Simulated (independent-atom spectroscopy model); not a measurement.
**X-ray reflectivity of MoSe₂ / GaN / InSb / Pd / Al₂O₃**

Simulated: specular X-ray reflectivity by Parratt recursion with Névot-Croce roughness and Henke factors; no beam divergence or background; θ is the grazing angle of incidence, not 2θ. Photon energy 8047.8 eV; layers from the top.

| layer | density (g/cm³) | thickness (nm) | roughness of its top (nm) |
| --- | --- | --- | --- |
| MoSe₂ | 6.11 | 44 | 0.77 |
| GaN | 5.75 | 53.4 | 0.56 |
| InSb | 5.12 | 5.59 | 0.37 |
| Pd | 10.32 | 13.1 | 0.58 |
| Al₂O₃ | 3.95 | substrate | 0.73 |

```tsv
θ (°)	log₁₀ R
0.06	-0.01
0.07	-0.01
0.08	-0.01
0.09	-0.01
0.1	-0.01
0.11	-0.01
0.12	-0.02
0.13	-0.02
0.14	-0.02
0.15	-0.02
0.16	-0.02
0.17	-0.03
0.18	-0.03
0.19	-0.03
0.2	-0.03
0.21	-0.03
0.22	-0.04
0.23	-0.04
0.24	-0.04
0.25	-0.05
0.26	-0.05
0.27	-0.06
0.28	-0.07
0.29	-0.08
0.3	-0.09
0.31	-0.11
0.32	-0.15
0.33	-0.24
0.34	-0.42
0.35	-0.71
0.36	-0.71
0.37	-0.74
0.38	-0.98
0.39	-0.93
0.4	-0.91
0.41	-1.43
0.42	-0.76
0.43	-1.84
0.44	-1.00
0.45	-0.96
0.46	-2.52
0.47	-1.00
0.48	-1.20
0.49	-2.59
0.5	-1.23
0.51	-1.45
0.52	-3.21
0.53	-1.71
0.54	-1.70
0.55	-2.10
```

The reflectivity stays below one half from 0.34° on. Away from its ends the grid shows 6 minima deeper than 0.02 in log₁₀ R, and log₁₀ R is -2.1 at 0.55°. Above the critical angle this step would barely resolve the fastest fringes.
